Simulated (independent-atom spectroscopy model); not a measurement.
## Electron backscattering and penetration of Cs₆Br₄O

Material: Cs₆Br₄O, density 3.932 g/cm³ (from a DFT-relaxed cell). Monte Carlo simulation with 6000 electron tracks, free-atom Dirac elastic cross sections and the Joy-Luo stopping power; no straggling, secondaries or channelling.

Beam tilt 60° from the normal.

| beam (keV) | backscatter coefficient | mean exit energy / beam energy | depth holding 99 % of tracks (nm) | median deposition depth (nm) | radius holding 90 % of exits (nm) |
| --- | --- | --- | --- | --- | --- |
| 25 | 0.58 | 0.81 | 3200 | 830 | 1800 |
| 30 | 0.58 | 0.82 | 4300 | 1200 | 2300 |
| 50 | 0.58 | 0.83 | 9900 | 2700 | 5500 |

Run: 2.7 s of CPU time on 1 thread of Intel(R) Xeon(R) Processor @ 2.60GHz (shared host), peak memory 0.87 GiB.
